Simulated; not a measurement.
# How far is this La₃Si₂F from the hull?

Computed with an electronic-structure code, DFT PBE, scalar-relativistic, plane waves, PAW. Settings: cutoff 420 eV, Γ-centred meshes spaced at most about 0.3 Å⁻¹, and about 0.25 Å⁻¹ or finer for metals (2π included), Gaussian smearing. No spin polarisation.

Formation energies are uncorrected and refer to the elements' standard structures at the same level (F₂ as a molecule).

These are static total energies at zero pressure.

The competitors are the elements and 7 reference phases of this chemical system (from databases or known types: La5Si3, La5Si4, LaF2, LaF3, LaSi, LaSi2, SiF4), relaxed at the same level; other known phases may be missing.

The candidate was reached from: SmAl3Pd2 type (P6/mmm).

```
La Si F
1.0
     7.91786    0.00000    0.00000
    -3.95893    6.85707    0.00000
     0.00000    0.00000    3.97179
La Si F
3 2 1
Cartesian
  3.9589 0.0000 1.9859
  1.9795 3.4285 1.9859
  -1.9795 3.4285 1.9859
  0.0000 4.5714 0.0000
  3.9589 2.2857 0.0000
  0.0000 0.0000 0.0000
```

The lowest competing mixture at this composition:

```tsv
phase	space group	source	share of atoms	ΔE_f (eV/atom)
LaF3	P-3c1 (No. 165)	Materials Project	0.2222	-4.139
LaSi	Cmcm (No. 63)	Materials Project	0.3333	-0.750
La5Si3	I4/mcm (No. 140)	Materials Project	0.4444	-0.602
```

Question: What are the hull's energy here, the candidate's formation energy and its margin?

Answer: The hull lies at -1.437 eV/atom, the weighted sum of the last column. The candidate has -0.548 eV/atom, which is 0.89 eV/atom above it. The candidate matches no cell in the subsets of the Crystallography Open Database and the Materials Project at hand. A phase this far over the hull is unlikely to be made.
